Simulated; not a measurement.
## CdI2-type ThP2

Computed with an electronic-structure code (plane waves, PAW, 420 eV cutoff): PBEsol, scalar-relativistic, no spin polarisation, 8×8×6 k-mesh, Gaussian smearing of 0.05 eV; PAW files: the program's generated set soft_2.

```
CELL_PARAMETERS angstrom
4.51050 0.00000 0.00000
-2.25525 3.90620 0.00000
0.00000 0.00000 5.30401
ATOMIC_POSITIONS crystal
Th 0.00000 0.00000 0.00000
P 0.33333 0.66667 0.23171
P 0.66667 0.33333 0.76829
```

This is a trial structure made by placing the elements on a prototype's sites, so it needn't be the stable form.

The pressure at this geometry is -5.0 GPa.

Problem. Which orbitals carry the states at the Fermi level, and how many states are there?

Solution. Within 0.1 eV of it: P 3p 71 %, Th 5f 14 %, Th 6d 10 % (shares among the projected shells; no valence p shell of Th is among them). The density of states at the Fermi level is about 4 states/eV per cell, averaged over 0.3 eV.

Density of states (tetrahedra, averaged over 0.5 eV; states/eV per cell of 3 atoms; energy in eV from the Fermi level; projections on Löwdin-orthogonalised atomic orbitals, summed over sites):

```csv
E,total,Th 5f,P 3p,Th 6d,Th 7s,P 3s
-3.10,0.5,0.0,0.3,0.1,0.0,0.0
-2.60,3.2,0.0,2.0,0.8,0.2,0.1
-2.10,3.2,0.1,2.0,0.9,0.1,0.1
-1.60,4.6,0.1,3.0,1.1,0.1,0.1
-1.10,1.6,0.1,1.1,0.3,0.0,0.0
-0.60,4.3,0.4,3.0,0.6,0.0,0.1
-0.10,4.0,0.5,2.8,0.4,0.1,0.0
0.40,2.7,0.5,1.9,0.1,0.0,0.0
0.90,0.0,0.0,0.0,0.0,0.0,0.0
1.40,0.1,0.0,0.0,0.1,0.0,0.0
1.90,1.3,0.4,0.1,0.6,0.0,0.0
2.40,7.8,4.9,0.4,2.0,0.1,0.0
2.90,12.1,10.6,0.3,0.8,0.1,0.0
3.40,8.7,5.2,0.6,2.4,0.2,0.1
3.90,4.6,2.2,0.8,1.4,0.0,0.0
```

A formal count (Th⁴⁺, P³⁻) falls 2 electrons a formula unit short of closing the anions' shells, so the anion bands keep holes, which fits the metal found.

No spin–orbit coupling, a notable omission for heavy elements.

Cost: the PBEsol single point behind this (3 atoms in its input) took 12 s of wall time on 4 threads (processor not recorded). The command was `dft run input.yaml --threads 4 --pin off --max-ram 4096MiB --backend cpu --events-out ev --progress --plain --runs-dir out`. The program was a development build.
